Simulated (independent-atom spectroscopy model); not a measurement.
Calculated: specular X-ray reflectivity by Parratt recursion with Névot-Croce roughness and Henke factors; no beam divergence or background; θ is the grazing angle of incidence, not 2θ. Photon energy 8047.8 eV (λ = 1.5406 Å).

Q: A film of Zr lies on Al₂O₃ (density 3.95 g/cm³, roughness 0.91 nm). What thickness, density and surface roughness give this curve?

```
θ (°)  log₁₀ R
 0.07    -0.01
 0.09    -0.01
 0.11    -0.02
 0.13    -0.02
 0.15    -0.03
 0.17    -0.03
 0.19    -0.04
 0.21    -0.04
 0.23    -0.05
 0.25    -0.06
 0.27    -0.08
 0.29    -0.10
 0.31    -0.16
 0.33    -0.42
 0.35    -0.68
 0.37    -0.92
 0.39    -1.19
 0.41    -1.15
 0.43    -1.37
 0.45    -1.63
 0.47    -1.56
 0.49    -1.59
 0.51    -1.84
 0.53    -2.00
 0.55    -1.91
 0.57    -1.93
 0.59    -2.13
 0.61    -2.30
 0.63    -2.24
 0.65    -2.20
 0.67    -2.32
 0.69    -2.53
 0.71    -2.55
 0.73    -2.47
 0.75    -2.50
 0.77    -2.66
 0.79    -2.80
 0.81    -2.76
 0.83    -2.70
 0.85    -2.77
 0.87    -2.92
 0.89    -3.01
 0.91    -2.95
 0.93    -2.92
 0.95    -3.00
 0.97    -3.14
 0.99    -3.19
 1.01    -3.13
 1.03    -3.12
 1.05    -3.21
 1.07    -3.32
 1.09    -3.35
 1.11    -3.31
 1.13    -3.31
 1.15    -3.39
 1.17    -3.48
 1.19    -3.50
 1.21    -3.47
 1.23    -3.48
 1.25    -3.55
```

A: The curve was made with thickness 43 nm, density 5.67 g/cm³ and roughness 0.15 nm. In a fit the fringe spacing fixes the thickness, the fringe contrast, and the critical angle where the film's is the higher one, the density, and the decay at high angle the roughness. Three successive clear minima on this grid, from 0.99° to 1.19°, give λ/(2Δsin θ) ≈ 44 nm without a refraction correction.
